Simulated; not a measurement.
# PH3O4: which input changes reach the field gradients?

Cell: an entry of the Crystallography Open Database (COD), its atoms then relaxed with PBE in this cell.

Space group P2_12_12_1 (No. 19); a = 4.5868, b = 8.4232, c = 14.2653 Å.

| site | Wyckoff | site symmetry | x | y | z |
| --- | --- | --- | --- | --- | --- |
| H1 | 4a | 1 | 0.7328 | 0.0891 | 0.8523 |
| H5 | 4a | 1 | 0.6603 | 0.5109 | 0.7778 |
| H9 | 4a | 1 | 0.1351 | 0.3116 | 0.6371 |
| H13 | 4a | 1 | 0.0000 | 0.5987 | 0.0346 |
| H17 | 4a | 1 | 0.2951 | 0.4622 | 0.8768 |
| H21 | 4a | 1 | 0.6415 | 0.2782 | 0.0693 |
| P25 | 4a | 1 | 0.9026 | 0.2909 | 0.7695 |
| P29 | 4a | 1 | 0.5619 | 0.5135 | 0.0013 |
| O33 | 4a | 1 | 0.6817 | 0.1578 | 0.7962 |
| O37 | 4a | 1 | 0.0880 | 0.3352 | 0.8532 |
| O41 | 4a | 1 | 0.7283 | 0.4362 | 0.7290 |
| O45 | 4a | 1 | 0.0775 | 0.2271 | 0.6837 |
| O49 | 4a | 1 | 0.8020 | 0.6417 | 0.0154 |
| O53 | 4a | 1 | 0.4626 | 0.5360 | 0.8974 |
| O57 | 4a | 1 | 0.7022 | 0.3473 | 0.0130 |
| O61 | 4a | 1 | 0.3053 | 0.5374 | 0.0694 |

One atom of each set is listed.

Reference run. Level of theory: DFT, PBE, plane waves and PAW, scalar-relativistic, 420 eV cutoff, Γ-centred 5×3×2 k-points, Fermi–Dirac smearing 0.02 eV.

It gives V_zz (10²¹ V/m²) O41 12.25 (η 0.80), H5 3.41 (η 0.08), P25 -1.75 (η 0.71), among others. Each of these runs changes the input as listed (caps on SCF iterations aside):

A. basis.ecutwfc: not typed → 300 eV; basis.xc_grid: not typed → 3; scf.occupations.method: fermi_dirac → cold; scf.occupations.width: 0.02 → 0.15
B. scf.eigensolver.kind: not typed → davidson

Question: Which of these changes matter for the gradients?

Answer: 

```json
{"run": "A", "O41 V_zz (η)": "11.73 (0.81)", "H5 V_zz (η)": "3.30 (0.08)", "P25 V_zz (η)": "-1.75 (0.72)", "largest change of a gradient tensor, all atoms": "0.52", "note": "converged; cutoff below the recommended one"}
{"run": "B", "O41 V_zz (η)": "12.25 (0.80)", "H5 V_zz (η)": "3.41 (0.08)", "P25 V_zz (η)": "-1.75 (0.71)", "largest change of a gradient tensor, all atoms": "0.00", "note": "converged"}
```

Run A moves them most, on O41 (V_zz from 12.25 to 11.73); against its own size the tensor moves most on O53 among sites above 0.3 (by 0.49, V_zz from 11.03 to 10.54).

Run A changes basis.ecutwfc, basis.xc_grid together, so the table can't tell their shares apart.

On the reference run: At this cell the PBE pressure is 5 GPa, so with PBE the cell would grow if it were relaxed. 

Timing: 3 timed runs behind this (inputs of 64 atoms) took 60 s to 6.2 min of wall time each, on 4 threads of Arm Neoverse V1. Launch command: `dft run input.yaml --threads 4 --pin off --max-ram 8192MiB --backend cpu --events-out ev --progress --plain --runs-dir out`. The hosts were shared, so the times are rough. The program was a development build.
